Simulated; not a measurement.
# CmAs, relaxed from a wurtzite start to space group P6_3/mmc (read at 0.02 Å)

Level of theory: DFT, PBE, scalar-relativistic, collinear spin; plane waves to 420 eV with PAW datasets, Γ-centred 8×8×6 mesh, 0.05 eV Gaussian smearing. The datasets are the program's generated set soft_2.

```
Cm As
1.0
     5.02607    0.00000    0.00000
    -2.51303    4.35270    0.00000
     0.00000    0.00000    5.88225
Cm As
2 2
Direct
  0.66667 0.33333 0.06260
  0.33333 0.66667 0.56260
  0.66667 0.33333 0.56260
  0.33333 0.66667 0.06260
```

This is a trial structure; measured cells of the compound in the Crystallography Open Database are in space group Fm-3m (rock salt).

Magnetic state: ferromagnetic, site spin moments Cm 6.71; As -0.07 μB.

The run above is the reference. The same cell was run again with other input settings; several of them aren't fit for production, so the rows show the settings' effect and aren't properties of the material.

```tsv
keys changed	outcome	ΔE (meV/atom)	P (GPa)	gap on the mesh (eV)	cell moment (μB)	largest force component (eV/Å)	SCF iterations	rough core-seconds	new warnings
none (reference)	converged	0.0	0.0	metal	14.00	0.000	–	–	–
scf.mixing.algorithm: "anderson"; scf.mixing.beta: 0.05; basis.ecutwfc: 420 → "250 eV"	converged	1596.2	0.7	metal	14.00	0.000	27	30	cutoff below recommended
scf.mixing.algorithm: "anderson"; scf.mixing.beta: 0.2; scf.mixing.ndim: 2; basis.ecutwfc: 420 → "700 eV"	converged	-3.0	0.0	metal	14.00	0.000	34	170	–
basis.xc_grid: 2	converged	0.0	0.0	metal	14.00	0.000	12	40	–
```

ΔE is the energy with the smearing extrapolated to zero. It is left out where the change alters the Hamiltonian or the spin treatment. The varied runs start from atomic densities (corrected by the program's trained start where that serves), with the default search for lower states unless a row changes it, while the reference went on from a saved state, so a magnet may end in another state whatever the setting.

**Question.** What happens with these changes: scf.mixing.algorithm: "anderson"; scf.mixing.beta: 0.3; kpoints.mp_grid.grid: [8, 8, 6] → [4, 4, 3]?

**Answer.** outcome converged, ΔE (meV/atom) 7.4, P (GPa) 0.2, gap on the mesh (eV) metal, cell moment (μB) 14.00, largest force component (eV/Å) 0.000, SCF iterations 20, rough core-seconds 13.

**Question.** What happens with these changes: scf.mixing.algorithm: "broyden"; scf.mixing.beta: 0.9; scf.mixing.ndim: 16; scf.algorithm: "density_mixing"; hamiltonian.xc: "pbe" → "lda"?

**Answer.** outcome converged, P (GPa) -4.4, gap on the mesh (eV) metal, cell moment (μB) 14.00, largest force component (eV/Å) 0.000, SCF iterations 12, rough core-seconds 40.

4 further runs (cut off, refused for memory, with changed atoms or starts, or in doubt) are left out.

Of the reference: Without a U the 5f levels of Cm lie too near the Fermi level, so their share of the states there, and what hangs on it, is overstated. Scalar-relativistic only: spin–orbit splittings of the heavy atoms' levels are missing. The run wasn't fully tested for a lower electronic state. Site moments are of spin, integrated over atomic spheres.

Hardware for the timed runs behind this: 2 threads of Arm Neoverse V1. The hosts were shared, and the program was a development build.
